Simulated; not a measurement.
# ²⁵Mg NMR of the central transition in Li2MgH4

Cell: a Materials Project structure (computed, not necessarily an observed phase).

Space group Pbam (No. 55); a = 4.9236, b = 9.3005, c = 2.9249 Å.

```
site  Wyckoff  site symmetry       x       y       z
  Li       4h            ..m  0.9824  0.2895  0.5000
  Mg       2a          ..2/m  0.5000  0.5000  0.0000
  H7       4h            ..m  0.7060  0.5871  0.5000
 H11       4g            ..m  0.7179  0.3230  0.0000
```

One atom of each set is listed.

The numbers come from a DFT calculation (r2SCAN, plane waves and PAW, scalar-relativistic, 500 eV cutoff, Γ-centred 6×3×9 k-points, Fermi–Dirac smearing 0.02 eV).

²⁵Mg has I = 5/2 and Q = 199.4 mb (Pyykkö 2018); at 14.1 T its Larmor frequency is ν₀ = 36.8 MHz. Only the quadrupole interaction is simulated: positions count from each site's isotropic chemical shift, and J coupling is left out, as are shift anisotropy and dipolar coupling, which fast spinning averages.

(1) What does the ²⁵Mg spectrum (fast magic-angle spinning) show for each site?

Answers

(1) 

```
site    first shell  C_Q (MHz)     η  P_Q (MHz)  δ_QIS (ppm)  breadth (kHz)
  Mg  6 H at 1.96 Å       3.56  0.30       3.62        -58.0           4.89
```

δ_QIS = −(ν_Q²/30ν₀²)[I(I+1) − 3/4](1 + η²/3) × 10⁶ ppm with ν_Q = 3|C_Q|/[2I(2I−1)]; it falls as 1/B₀² in ppm, and the breadth as 1/B₀ in kHz.

The run behind this (14 atoms in its input) took 31 s on one thread of Intel Xeon Platinum 8259CL (Skylake/Cascade Lake). Command: `dft run input.yaml --threads 1 --pin off --max-ram 2560MiB --backend cpu --events-out ev --progress --plain --runs-dir out`. The host was shared, so the time is rough. The program was a development build.
